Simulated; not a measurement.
BiBr:
```xyz
16
Lattice="-2.1196 -0.7488 -19.5423 -2.1209 -6.8354 0.0000 -4.2418 0.0000 0.0000" Properties=species:S:1:pos:R:3 pbc="T T T"
Bi    -6.3614    -3.1036   -19.4882
Bi    -2.1209    -4.4806    -0.0541
Bi    -6.3621    -6.1451    -9.8263
Bi    -2.1203    -1.4391    -9.7160
Bi    -4.2417    -1.9184    -2.9629
Bi    -4.2406    -5.6657   -16.5794
Bi    -6.3621    -5.7537    -6.7986
Bi    -2.1202    -1.8305   -12.7436
Br    -6.3613    -3.7562   -15.9253
Br    -2.1210    -3.8280    -3.6169
Br    -4.2413    -3.8209    -7.3185
Br    -4.2410    -3.7633   -12.2238
Br    -4.2404    -0.7339   -17.2417
Br    -4.2419    -6.8503    -2.3006
Br    -2.1204    -0.8271    -6.1513
Br    -6.3619    -6.7571   -13.3909
```

Relaxed with r²SCAN+D4. Special points in fractions of this cell's reciprocal vectors: Γ (0.000, 0.000, 0.000); X (0.500, 0.000, 0.000); Y (0.000, 0.500, 0.000); Z (0.000, 0.000, 0.500); R (0.500, 0.500, 0.500); T (0.000, 0.500, 0.500); U (0.500, 0.000, 0.500); V (0.500, 0.500, 0.000).

**Question.** List the band energies nearest the valence-band maximum at these points for plane-wave PAW r²SCAN+D4.

**Answer.** In eV from the valence-band maximum; about four levels below and three above (degenerate sets whole), none deeper than 8.9 eV; points with the same levels are listed once.

```tsv
k	below	above
Γ	-0.42 -0.35 -0.34 -0.32	1.28 1.52 1.79
X	-0.40 -0.37 -0.34 -0.32	1.39 1.42 1.76
Y	-0.30 -0.25 -0.08 -0.04	0.89 0.90 1.13
Z	-1.26 -1.19 -1.16 -0.95	2.06 2.29 2.37
T	-1.27 -1.25 -1.01 -1.01	2.11 2.19 2.40
V	-0.30 -0.25 -0.09 0.00	0.82 0.87 1.22
```

Space group C2/m. The workflow started from a Materials Project entry (that database holds measured and hypothetical structures alike); the Crystallography Open Database files this formula in space group No. 12, but the cells were not matched. Its standing as an ambient phase is unchecked. The r²SCAN+D4 relaxation kept the symmetry of its start; whether a distortion lowers the energy is not shown. Point labels and valley counts follow the cell and symmetry of the run, lower than the named group. Spin–orbit coupling is left out wherever it is not named.

Potentials: the later of the program's two PAW sets.
